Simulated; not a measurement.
InPd:
Space group Pm-3m (No. 221); a = b = c = 3.2469 Å, α = β = γ = 90.00°

| atom | site | symmetry | x | y | z |
|---|---|---|---|---|---|
| In | 1b | m-3m | 0.5000 | 0.5000 | 0.5000 |
| Pd | 1a | m-3m | 0.0000 | 0.0000 | 0.0000 |

Relaxed with PBEsol.

**Question.** Decompose the optical modes at the zone centre into irreducible representations, and say which are infrared and Raman allowed.

**Answer.** Point group m-3m: Γ_opt = T1u. Infrared: T1u. Raman: none.

**Question.** Assign frequencies (DFPT, PBEsol in a plane-wave PAW code).

**Answer.** T1u 145 cm⁻¹.

Symmetry was held in the PBEsol relaxation. The run is not spin-polarised. As this level gives no gap, phonon frequencies hold no LO–TO term and depend on the k-mesh and smearing (Fermi–Dirac, 0.1 eV here).

Potentials: the earlier of the program's two PAW sets. The files were generated under PBE; for other functionals the program regenerates the frozen cores, and for LDA and PBEsol the local potential too.
